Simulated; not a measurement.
YbPd$_{2}$:
```xyz
3
Lattice="-1.9327 1.9327 4.4181 1.9327 -1.9327 4.4181 1.9327 1.9327 -4.4181" Properties=species:S:1:pos:R:3 pbc="T T T"
Yb     0.0000     0.0000     0.0000
Pd     0.0000     1.9327     2.2091
Pd     1.9327     0.0000     2.2091
```
The run is spin-polarised; directions of the spins, atom by atom: + 0 0 (a small moment on Yb, about 0.25 μB).

Relaxed with PBE. Special points in fractions of this cell's reciprocal vectors: Γ (0.000, 0.000, 0.000); X (0.000, 0.000, 0.500); P (0.250, 0.250, 0.250); N (0.000, 0.500, 0.000); M (0.500, 0.500, -0.500); S (0.298, 0.702, -0.298); S0 (-0.298, 0.298, 0.298); R (-0.096, 0.096, 0.500); G (0.500, 0.500, -0.096).

List the band energies nearest the Fermi level at these points for PBE (plane waves, PAW).

In eV from the Fermi level; about four levels below and three above (degenerate sets whole), none deeper than 8.9 eV; points with the same levels are listed once.

| k | below | above |
|---|---|---|
| Γ ↑ | -0.37 -0.31 -0.31 -0.24 | 0.53 1.50 2.90 |
| X ↑ | -0.37 -0.36 -0.32 -0.27 | 1.96 2.59 2.75 |
| P ↑ | -0.40 -0.40 -0.40 -0.34 -0.34 -0.27 | 0.42 0.63 2.63 2.63 |
| N ↑ | -0.34 -0.32 -0.31 -0.31 | 1.30 3.96 4.23 |
| M ↑ | -0.31 -0.30 -0.30 -0.28 | 0.53 3.29 4.75 |
| S ↑ | -0.34 -0.34 -0.34 -0.32 -0.13 | 0.52 4.41 4.73 |
| R ↑ | -0.37 -0.37 -0.33 -0.32 | 0.09 0.48 2.29 |
| Γ ↓ | -0.17 -0.17 -0.11 -0.11 -0.03 | 0.53 1.51 2.91 |
| X ↓ | -0.19 -0.12 -0.12 -0.06 | 1.97 2.60 2.76 |
| P ↓ | -0.19 -0.19 -0.13 -0.13 -0.06 | 0.44 0.65 2.64 2.64 |
| N ↓ | -0.17 -0.14 -0.10 -0.09 | 1.31 3.97 4.25 |
| M ↓ | -0.15 -0.14 -0.08 -0.08 | 0.53 3.30 4.76 |
| S ↓ | -0.18 -0.17 -0.14 -0.09 0.00 | 0.54 4.43 4.75 |
| R ↓ | -0.18 -0.15 -0.12 -0.11 | 0.13 0.51 2.30 |

Space group I4/mmm. The workflow started from an entry of the Crystallography Open Database (COD). Its standing as an ambient phase is unchecked. Symmetry was held in the PBE relaxation; its stability against distortions is not shown here. The final state is ferromagnetic, the only order run, not a proven ground state. The volume moved by -19 % from the start of the relaxation. The volume fell by over 15 % from the filed cell, whose sites are those of the ThCr$_{2}$Si$_{2}$ type with the Si site empty, so light atoms are probably missing: take this as a hypothetical cell, not as a real phase of YbPd$_{2}$. The 4f shell is in the valence, and the state reached may lie above the lowest one. No Hubbard U is applied. Scalar-relativistic: spin–orbit coupling is off unless named, which matters more the heavier the elements.

Potentials: the later of the program's two PAW sets.
